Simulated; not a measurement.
Input:

CdCl₂:
```cif
data_CdCl2
_chemical_formula_sum 'Cd1 Cl2'
_space_group_name_H-M_alt 'P 1'
_space_group_IT_number 1
_cell_length_a 6.47535
_cell_length_b 6.47535
_cell_length_c 6.47535
_cell_angle_alpha 34.680
_cell_angle_beta 34.680
_cell_angle_gamma 34.680
loop_
_space_group_symop_operation_xyz
  'x, y, z'
loop_
_atom_site_label
_atom_site_type_symbol
_atom_site_fract_x
_atom_site_fract_y
_atom_site_fract_z
_atom_site_occupancy
Cd1 Cd 0.00000 0.00000 0.00000 1
Cl1 Cl 0.74510 0.74510 0.74510 1
Cl2 Cl 0.25490 0.25490 0.25490 1
```

This is the r²SCAN-relaxed structure.

All from r²SCAN in a plane-wave PAW code, unless another level is named. Give the band gap.

4.23 eV (indirect).

Next, the smallest direct gap on the standard path?

4.34 eV.

Predict the valence-band maximum.

at F.

Space group R-3m. The first step of the workflow began from a Materials Project structure, measured or hypothetical; the Crystallography Open Database files this formula in space group No. 166, but the cells were not matched. Whether it is the stable phase at ambient conditions was not checked. The r²SCAN relaxation kept the symmetry of its start; whether a distortion lowers the energy is not shown. A crystal of weakly bound layers computed without a dispersion correction: the cell and the soft elastic constants depend strongly on that. Scalar-relativistic: spin–orbit coupling is off unless named, which matters more the heavier the elements.

Potentials: the later of the program's two PAW sets.
